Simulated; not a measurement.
BeSnN2:
```
BeSnN2
1.0
    1.50822     0.87077     4.75354
   -1.50822     0.87077     4.75354
    0.00000    -1.74154     4.75354
Be Sn N
1 1 2
Direct
  0.00000   0.00000   0.00000
  0.50000   0.50000   0.50000
  0.74316   0.74316   0.74316
  0.25684   0.25684   0.25684
```

Relaxed with LDA. Special points in fractions of this cell's reciprocal vectors: Γ (0.000, 0.000, 0.000); T (0.500, 0.500, 0.500); H2 (0.811, 0.189, 0.500); H0 (0.500, -0.189, 0.189); L (0.500, 0.000, 0.000); S0 (0.345, -0.345, 0.000); S2 (0.655, 0.000, 0.345); F (0.500, 0.000, 0.500).

Task: List the band energies nearest the valence-band maximum at these points for plane-wave PAW LDA.

Result: In eV from the valence-band maximum; about four levels below and three above (degenerate sets whole), none deeper than 8.9 eV; points with the same levels are listed once.

| k | below | above |
|---|---|---|
| Γ | -0.84 -0.84 -0.54 -0.54 -0.32 | 2.49 3.67 7.53 7.53 |
| T | -1.07 -1.07 -0.41 -0.41 | 4.03 4.84 8.66 |
| H2 | -4.95 -4.51 -1.92 -1.87 | 3.72 5.67 7.16 |
| L | -3.77 -3.21 -2.47 -1.95 | 3.16 5.44 7.28 |
| S0 | -5.74 -4.21 -2.26 -1.70 | 3.80 6.23 6.74 |
| F | -3.51 -3.00 -0.36 -0.14 | 1.71 3.82 7.39 |

Space group R-3m. The start of the workflow was typed in or built on a structure type; neither database checked (COD, Materials Project) lists it. Its standing as an ambient phase is unchecked. The cell was relaxed with LDA under the symmetry of its start. At this level the phase is dynamically unstable (imaginary phonons). Scalar-relativistic: spin–orbit coupling is off unless named, which matters more the heavier the elements.

Potentials: the earlier of the program's two PAW sets. The files were generated under PBE; for other functionals the program regenerates the frozen cores, and for LDA and PBEsol the local potential too.
